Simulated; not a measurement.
**Zone-centre phonons of HCl at 31 GPa: input and output**

The calculation used DFT PBE+D3(BJ), scalar-relativistic, plane waves, PAW.

It can be run as:
```bash
dft run input.yaml --threads 1 --pin off --backend cpu --events-out ev --progress --plain --runs-dir out  # memory cap (--max-ram) not shown
```

Input (bare energies are in eV):
```yaml
crystal:
  lattice:
    - [-1.5083437573, 1.5083437717, 2.1400818571]
    - [1.5083437573, -1.5083437717, 2.1400818571]
    - [1.5083437573, 1.5083437717, -2.1400818571]
  atoms:
    - { symbol: H, position: [0.6826093362, 0.6826093362, 0.0] }
    - { symbol: Cl, position: [0.9853906638, 0.9853906638, 0.0] }
basis:
  ecutwfc: 420
kpoints:
  mp_grid: { grid: [8, 8, 8] }
hamiltonian:
  xc: pbe
  dispersion: d3bj
scf:
  occupations: { method: fixed }
output:
  eigenvalues: true
phonons:
  method: dfpt
  dielectric: true
  rigid_motions: translations
  eigenvectors: true
```

Results section of the output:
```
--- Phonons (Γ-DFPT): 4 representative perturbations + reference, on 150 of 512 k-points (Σ response iterations 16) ---
  k mesh reduced under 2 symmetry operations, with k and −k counted as one. Each operation leaves every solved perturbation unchanged. A smaller set is not considered because the run solves the response ...
  ASR residual: 1.938e-4 → 0.000e0 eV/Å²; symmetrization residual: 1.330e-7 eV/Å²
  pairwise dispersion correction: d3bj (s6 = 1.0, s8 = 0.7875, a1 = 0.4289, a2_bohr = 4.4407), with the weights of each atom's references fixed at the reference crystal's, and the forces and stress that the weights' published response gives ...
  ASR residual per site (eV/Å²): 9.83e-5 1.94e-4
  Γ frequencies (cm⁻¹): -185.53 -185.53 0.00 0.00 0.00 2670.66
  ε∞ (high-frequency dielectric tensor):
        4.292905     0.000000     0.000000
        0.000000     4.292905     0.000000
        0.000000     0.000000     4.420563
  softest optical mode at Γ: -185.53 cm⁻¹; the repairs (sum rule, projections) moved no ω² at Γ by more than (5.17 cm⁻¹)²
  Born effective charges Z* (e; rows j = field, columns β = displacement):
    site 0:
         0.64313    0.00000    0.00000
         0.00000    0.64313    0.00000
         0.00000   -0.00000    0.86803
    site 1:
        -0.64313   -0.00000   -0.00000
        -0.00000   -0.64313   -0.00000
        -0.00000    0.00000   -0.86803
  Z* charge neutrality: 4.360e-3 e pre-enforcement
  solved inside a basis spanned on kpoints, on 8×8×8 k-points, its susceptibility summed on 12×12×14: ε∞ is read to err by 1.6e-2, Z* by 1.1e-2 e (field_mesh: kpoints solves on kpoints); Z* is corrected for ...
  optical modes at Γ without the LO–TO term, one row a degenerate level:
      ω (cm⁻¹) modes IR ((D/Å)²/amu)
       -185.53      2            19.4718
       2670.66      1            17.7357
  optical modes at Γ + LO–TO along q̂ = [1.0000, 0.0000, 0.0000]:
      ω (cm⁻¹) modes IR ((D/Å)²/amu)
       -185.53      1             9.7359
        462.54      1             9.7359
       2670.66      1            17.7357
  optical modes at Γ + LO–TO along q̂ = [0.0000, 1.0000, 0.0000]:
      ω (cm⁻¹) modes IR ((D/Å)²/amu)
       -185.53      1             9.7359
        462.54      1             9.7359
       2670.66      1            17.7357
  optical modes at Γ + LO–TO along q̂ = [0.0000, 0.0000, 1.0000]:
      ω (cm⁻¹) modes IR ((D/Å)²/amu)
       -185.53      2            19.4718
       2751.70      1            17.7357
```

Other phases may be more stable at this pressure.

Negative frequencies stand for imaginary ones: the cell is unstable against these modes.

Timing: the PBE+D3(BJ) phonon run behind this took 33 s (wall time) on one thread (processor not recorded). The program was a development build.
